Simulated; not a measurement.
CaF₂:
```xyz
3
Lattice="0.0000 2.7102 2.7102 2.7102 0.0000 2.7102 2.7102 2.7102 0.0000" Properties=species:S:1:pos:R:3 pbc="T T T"
Ca     0.0000     0.0000     0.0000
F      4.0652     4.0652     4.0652
F      1.3551     1.3551     1.3551
```

Relaxed with PBEsol. Special points in fractions of this cell's reciprocal vectors: Γ (0.000, 0.000, 0.000); X (0.500, 0.000, 0.500); U (0.625, 0.250, 0.625); K (0.375, 0.375, 0.750); L (0.500, 0.500, 0.500); W (0.500, 0.250, 0.750).

Problem. List the band energies nearest the valence-band maximum at these points for PBEsol in a plane-wave PAW code.

Solution. In eV from the valence-band maximum; about four levels below and three above (degenerate sets whole), none deeper than 8.9 eV; points with the same levels are listed once.

```csv
k,below,above
Γ,-2.21 -2.21 -2.21 -0.26 -0.26 -0.26,7.25 9.22 9.22
X,-1.70 -1.70 -0.38 -0.38 0.00,8.09 9.61 10.20
U,-1.55 -0.68 -0.46 -0.10,8.36 9.81 9.91
L,-1.34 -1.29 -0.86 -0.86,9.45 9.45 9.86
W,-1.08 -1.08 -0.29 -0.09,8.43 9.84 10.04 10.04
```

Space group Fm-3m (fluorite). Symmetry was held in the PBEsol relaxation.

Potentials: the earlier of the program's two PAW sets. The files were generated under PBE; for other functionals the program regenerates the frozen cores, and for LDA and PBEsol the local potential too.
